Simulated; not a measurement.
This is a single-point calculation with the program on Ga2BiAs, ordered on the zincblende lattice (P-4m2) with 4 atoms a cell; the level of theory is HSE06. The cell was relaxed with r2SCAN and then strained (isotropic +1.41 % on every length), with the atoms relaxed again with r2SCAN; k points keep the names of the unstrained zone.

```yaml
crystal:
  lattice:
    - [4.3046246837, 0.0, 0.0]
    - [0.0, 4.3046246837, 0.0]
    - [0.0, 0.0, 6.1143607963]
  atoms:
    - { symbol: As, position: [0.0, 0.0, 0.0] }
    - { symbol: Ga, position: [0.0, 0.5, 0.7740762002] }
    - { symbol: Bi, position: [0.5, 0.5, 0.5] }
    - { symbol: Ga, position: [0.5, 0.0, 0.2259237998] }
kpoints:
  mp_grid: { grid: [4, 4, 4] }
  band_path:
    path:
      - [0.0, 0.0, 0.0]
      - [0.0, 0.5, 0.0]
      - [0.5, 0.5, 0.0]
      - [0.0, 0.0, 0.5]
      - [0.0, 0.5, 0.5]
      - [0.5, 0.5, 0.5]
    npoints: 1
hamiltonian:
  xc: hse06
scf:
  occupations: { method: fermi_dirac, width: 0.02 }
  n_extra_bands: 5
output:
  forces: true
  stress: true
  eigenvalues: true
```

In the abridged output below, numbers in square brackets stand for lines, or ends of lines, that were taken out.
```
[1]
Functional definition: HSE06
Crystal: 4 atoms, lattice volume = 113.298 Å³
[2]
Symmetry: 8 space group operations
Space group: P-4m2 (ITA 115)
k-points: 18 of 64 (time reversal used)
[warm-up without exact exchange]
SCF 1 converged in 9 iterations: F = -24819.046781 eV  dr2 = 1.12e-10
[exact exchange on]
Exchange kernel: α = 0.2500, screened, ω = 0.2079 Å⁻¹, Wigner–Seitz truncation, v(0) = 1042.3806 eV·Å³, q-mesh 4×4×4
preconditioner: auto → none  [σ=0.020 eV  ℏωp=23.7 eV]
SCF 2 stopped early in 6 iterations: F = -24825.028886 eV  dr2 = 1.10e-5
hybrid outer 1: dexx = +2.869e-2 eV, tail = 1.62e-4 eV
SCF 3 converged in 6 iterations: F = -24825.028977 eV  dr2 = 8.98e-11
hybrid outer 2: dexx = +2.910e-6 eV, tail = 6.30e-8 eV, Δε = 4.55e-3 eV, ΔF = 2.41e-3 eV/Å
SCF 4 converged in 2 iterations: F = -24825.028977 eV  dr2 = 1.19e-9
hybrid outer 3: dexx = +2.853e-9 eV, tail = 3.34e-9 eV, Δε = 1.13e-4 eV, ΔF = 4.04e-4 eV/Å
hybrid SCF converged: 3 outer / 14 inner (+9 warm-up)
Free energy (F): -24825.028977 eV
Internal energy: -24825.028110 eV  (E = F + TS)
E sigma→0 (E₀):  -24825.028544 eV
Entropy (-TS):   -0.000867 eV (-0.217 meV/atom)
Fermi energy:    7.266059 eV
--- Per-component energies (eV) ---
  E_band       = -677.360772
  E_kinetic    = 631.623473
  E_local      = -8016.262543
  E_nonlocal   = 739.926605
  E_hartree    = 3664.174059
  E_xc         = -293.800737
  E_vxc        = -268.363708
  E_exx        = -191.960967
  E_paw        = -16365.402886
  E_vpaw       = -708.708826
  E_ewald      = -4992.940139
  E_core_change = -0.384300
  E_smearing   = -0.000867
--- Forces (eV/Å), atoms counted from 1 ---
[3]
--- Stress (GPa, compression-positive) ---
       -1.484885       0.000000       0.000000
        0.000000      -1.484885       0.000000
        0.000000       0.000000      -2.248023
  P = ⅓ Tr σ = -1.7393 GPa (-17.393 kbar)
```

Problem. What stood in the gaps? They hold the forces, the band count, cutoff and plane waves at Γ.

Solution.
```
[1]
scf.n_extra_bands = 5 over 28 filled bands (N_el = 56.0): the run solves 33 bands
[2]
Basis set: ecut = 420 eV, 2197 PW (Γ)
[3]
  atom   1  As      0.00000      0.00000      0.00000
  atom   2  Ga      0.00000      0.00000    -0.02945
  atom   3  Bi      0.00000      0.00000      0.00000
  atom   4  Ga      0.00000      0.00000      0.02945
```

With HSE06 the gap closes, the bands meeting at Γ. (A hybrid can keep a metallic filling that it started from; no other start was tried.) Edges are sought over the mesh and the listed points. The mean pressure at these positions is -1.7 GPa, compression counted positive. The stress of a hybrid is loosely converged here. The largest force is 0.03 eV/Å.

Simulation only: spin-unpolarised, and no claim that this is the phase found in nature.

No spin-orbit coupling is included; it can move band edges with weight on the heavy atoms by tenths of an eV.

The meshes of the hybrids are coarse, so their gaps aren't converged to the digits shown.

Run time: the HSE06 single point behind this (4 atoms in its input) needed 87 s (wall time) on 4 threads (processor not recorded). The program was a development build.
